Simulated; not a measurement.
A starting guess for BeS:

```yaml
crystal:
  lattice:
    - [0.00000, 2.18559, 2.18559]
    - [2.18559, 0.00000, 2.18559]
    - [2.18559, 2.18559, 0.00000]
  atoms:
    - { symbol: S, position: [0.00000, 0.00000, 0.00000] }
    - { symbol: Be, position: [0.50000, 0.50000, 0.50000] }
```

Q: What pressure does PBEsol in a plane-wave PAW code find here?

A: 22.0 GPa.

Q: Cell and atoms are relaxed under the start's symmetry. What changes?

A: The volume grows by 15.8 % and the energy changes by -101 meV/atom; space group Fm-3m. Structure at the end of this first relaxation, on a 9×9×9 k-mesh:
```yaml
crystal:
  lattice:
    - [0.00000, 2.29480, 2.29480]
    - [2.29480, 0.00000, 2.29480]
    - [2.29480, 2.29480, 0.00000]
  atoms:
    - { symbol: S, position: [0.00000, 0.00000, 0.00000] }
    - { symbol: Be, position: [0.50000, 0.50000, 0.50000] }
```

The cell is a constructed one: a structure type filled with these elements; neither database checked (COD, Materials Project) lists it. COD files the formula under space group No. 216, so this cell is another polymorph or a model. Whether it is the stable phase at ambient conditions was not checked. The PBEsol relaxation kept the symmetry of its start; its stability against distortions is not shown here.

Potentials: the later of the program's two PAW sets.
